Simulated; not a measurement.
# Two-dimensional W2CCl2, first-principles data

W₂CCl₂:
```
CELL_PARAMETERS angstrom
      3.36682     0.00000     0.00000
     -1.68341     2.91575     0.00000
      0.00000     0.00000    37.00000
ATOMIC_POSITIONS crystal
  Cl 0.33333 0.66667 0.42712
  W  0.66667 0.33333 0.47546
  C  0.00000 0.00000 0.50000
  W  0.33333 0.66667 0.52454
  Cl 0.66667 0.33333 0.57288
```
The layer is periodic in x and y and isolated along z.

Method: DFT-r²SCAN+D4 with PAW potentials. Lattice and atoms are relaxed at this level; other levels are named.

Structure:

- In-plane lattice: a = 3.367 Å
- Distance between the outermost nuclei: 5.39 Å

Electronic structure:

- Band gap: 0.14 eV (indirect)
- Valence-band maximum: on the K–Γ line, 40 % of the way from K
- Conduction-band minimum: on the K–Γ line, 62 % of the way from K
- Ionisation potential (Kohn–Sham): 4.06 eV
- Electron affinity (Kohn–Sham): 3.92 eV
- Electron effective mass, in the valley on the K–Γ line, 62 % of the way from K: 0.41 along x, 0.66 along y (mₑ), for the one of the equivalent valleys at k = (-0.125, 0.25, 0) in reciprocal-lattice units; x and y are not its principal axes
- Hole effective mass, in the valley on the K–Γ line, 40 % of the way from K: 0.32 along x, 0.34 along y (mₑ), for the one at k = (0.201, 0.201, 0); x and y are not its principal axes either
- Gap with spin–orbit coupling: 0.29 eV (the band order may be inverted)
- HSE06 gap on the r²SCAN+D4 cell: 0.50 eV
- HSE06 ionisation potential: 4.17 eV

Charges:

- Bader charges: Cl -0.63, W +1.40, C -1.54 e

Space group P-3m1 (M2XT2 MXene (fcc sites)-type). The layer was typed in or built on a layer type; whether it exists free-standing was not checked. The r²SCAN+D4 relaxation kept the symmetry of its start; its stability against distortions is not shown here. No spin polarisation was allowed. Spin–orbit coupling is left out wherever it is not named.

Potentials: the later of the program's two PAW sets.
